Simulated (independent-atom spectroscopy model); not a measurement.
# Electron-excited X-ray lines of Li₂Ni₃O₃F₂

Material: Li₂Ni₃O₃F₂, density 5.003 g/cm³ (from a DFT-relaxed cell). Calculated thin-foil intensities (RBEB ionisation, xraylib yields and rates) for an ideal detector. Only a fixed set of main lines is modelled (Kα, Kβ; from Sc Lℓ, Lη, Lα, Lβ1-4,6,15, Lγ1-3; from Gd Mα and Mβ, which are rough), and Siegbahn partners within 80 eV are merged at their weighted mean. Lines under 0.5 % are left out.

Input settings:

```yaml
task: "edx"
elements: ["Li", "Ni", "O", "F"]
counts: [2, 3, 3, 2]
density: 5.003   # g/cm^3
beam_energy: 120.0   # keV
range_end: 20   # keV
```

Conditions: 120 keV beam, spectrum up to 20 keV.

| energy (keV) | assignment | relative intensity |
| --- | --- | --- |
| 0.525 | O Kα1,2 | 56.8 |
| 0.677 | F Kα1,2 | 42.7 |
| 0.743 | Ni Lℓ | 7.4 |
| 0.760 | Ni Lη | 1.9 |
| 0.851 | Ni Lα1,2 | 100.0 |
| 0.868 | Ni Lβ1 | 27.5 |
| 0.940 | Ni Lβ3,4 | 5.3 |
| 7.472 | Ni Kα1,2 | 97.6 |
| 8.265 | Ni Kβ1,3 | 13.2 |

Question: How do the shares of the listed intensity compare with the atomic fractions?

Answer: Ni: 71.8 % of the intensity, 30.0 % of the atoms; O: 16.1 % of the intensity, 30.0 % of the atoms; F: 12.1 % of the intensity, 20.0 % of the atoms. Ionisation cross sections and fluorescence yields differ from line to line. No peak is listed for Li (not excited, outside the range or under the cut).
